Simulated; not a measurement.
AcSe, relaxed from a wurtzite start to space group P6_3/mmc (read at 0.02 Å)

The computed numbers are results of PBEsol, scalar-relativistic (no spin polarisation) in a plane-wave PAW code at 600 eV, Γ-centred 8×8×6 mesh, 0.05 eV Gaussian smearing; PAW files: the program's generated set soft_2.

```yaml
crystal:
  lattice:
    - [5.27068, 0.00000, 0.00000]
    - [-2.63534, 4.56455, 0.00000]
    - [0.00000, 0.00000, 6.18939]
  atoms:
    - { symbol: Ac, position: [0.66667, 0.33333, 0.06260] }
    - { symbol: Ac, position: [0.33333, 0.66667, 0.56260] }
    - { symbol: Se, position: [0.66667, 0.33333, 0.56260] }
    - { symbol: Se, position: [0.33333, 0.66667, 0.06260] }
```

The structure was built from a prototype; whether the compound forms in it isn't claimed.

Cell and atoms are those of this level's equilibrium.

Path: Γ–M–K–Γ–A–L–H–A | L–M | H–K, with Γ = (0.000, 0.000, 0.000), M = (0.500, 0.000, 0.000), K = (0.333, 0.333, 0.000), A = (0.000, 0.000, 0.500), L = (0.500, 0.000, 0.500), H = (0.333, 0.333, 0.500) in reciprocal vectors of the calculation's cell.

Task: Is it a metal or an insulator, and if it has a gap, where are the band edges on this path?

Result: A metal: bands cross the Fermi level.

Bands as a text map, energy in eV from the Fermi level (dashes), each leg drawn with the same width:
```
  4.86 |***************************      *************    *****************
  4.57 |******   ************************************************  ********
  4.29 |****************** ****   *****************   ****************    *
  4.00 |** ******************* ****   ****    *    *** **   *******   *****
  3.71 |***** ******** *** *********           **   ***        **** *****  
  3.43 | ***** ************ * *  *  ***    *********  ************** * ****
  3.14 |*   * ****  *  * * ***     *   *  *      ** **  *    ********  *   
  2.86 |   ****      ** * *       *   * *      ******  *    *****  * ******
  2.57 |  ** ********* *** *    **     * *   ** *  *         * **** *   *  
  2.29 | ** ***   *******  ** **   *    ***** **    ***   ***   *    *   **
  2.00 |****** ******* ***  ****    *****   **       ***** *    ***   *    
  1.71 |   *  ******** *****  **      ***            ****  ***** ** *  **  
  1.43 |*** ** *     **  ** **  *  *     ************     *     ****    ***
  1.14 |            *  *         **     *                  *        *  *   
  0.86 |           *    *         *    * *            *     *        **    
  0.57 |    *     *      *       * *  *   *          * *    *              
  0.29 |     *   *       **     *   **     ****     *   *******            
  0.00 |*********----------*****---*-----------*****---------********------
 -0.29 | ***    ***     *  **    **                            *    **     
 -0.57 |    ****   *****  * *  **                               ***   *****
 -0.86 |**      **       *   **                                        *   
 -1.14 |          **** **                                               ** 
 -1.43 |              *                                                   *
 -1.71 |                                                                   
 -2.00 |                                                                   
 -2.29 |                                                                   
 -2.57 |                                                                   
 -2.86 |                                                                   
        Γ      M      K      Γ      A      L      H      AL       MH      K
```

A formal count (Ac³⁺, Se²⁻) leaves 1 electron a formula unit beyond the anions' closed shells. It goes into the bands above the anion p states, which fits the metal found.

Scalar-relativistic only: spin–orbit splittings of the heavy atoms' levels are missing.

A run of the PBEsol single point behind this (4 atoms in its input) took 73 s (wall time) on 4 threads of Arm Neoverse N1, with a peak memory of 1.5 GiB. The command was `dft run input.yaml --threads 4 --pin off --max-ram 4096MiB --backend cpu --events-out ev --progress --plain --runs-dir out`. The host was shared, and the program was a development build.
